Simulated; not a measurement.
Clean, relaxed (001) surface of TlSn, space group P4/mmm (No. 123) (top face towards +c; atoms held fixed, by place in the list: 1, 2):

```xyz
4
Lattice="3.3112 0.0000 0.0000 0.0000 3.3112 0.0000 0.0000 0.0000 25.1171" Properties=species:S:1:pos:R:3 pbc="T T T"
Sn    1.6556    1.6556    8.5000
Tl    0.0000    0.0000   11.2057
Sn    1.6556    1.6556   14.1077
Tl    0.0000    0.0000   16.7822
```

All numbers below come from DFT PBE, scalar-relativistic, plane waves, PAW. Settings: cutoff 420 eV, Γ-centred mesh 9×9×1 on the computed 4-atom cell, Gaussian smearing of 0.10 eV; no spin polarisation. The cell repeats along c with a dipole correction in the vacuum.

The adsorption energy is E(slab + adsorbate) − E(slab) − E(free adsorbate, spin-polarised where open-shell). With the adsorbate the cell is lengthened along c to keep the vacuum.

Problem. C (atom) is put on the top face (one adsorbate per 11.0 Å²) at each of these sites and relaxed. Order them from strongest to weakest binding.
A. bridge (Tl-Tl) at (0.00, 0.50)
B. hollow (Tl-Tl) at (0.50, 0.50), 0.5 Å under the top layer
C. top (Tl) at (0.00, 0.00)

Solution. B (-4.00 eV), A (-1.90 eV), C (-1.38 eV).

Each end is the local minimum or symmetric point that its start leads to.

For at least one of the starts the bottom face's work function also shifts by over 0.1 eV: the slab is too thin to screen the adsorbate, so the work functions aren't converged with thickness.

The adsorbed runs have no spin polarisation, so weakly bound open-shell ends lie too high.

Wall times, where recorded: PBE relaxation (4 runs, 4 to 5 atoms), 36 s to 2.5 min each on one thread (processor not recorded); PBE cell relaxation (2 atoms), 2.2 min on one thread of Arm Neoverse V2; PBE single point, 2.5 min on 4 threads (processor not recorded). This isn't a like-for-like benchmark. Some hosts were shared, so the times are rough. The program was a development build.
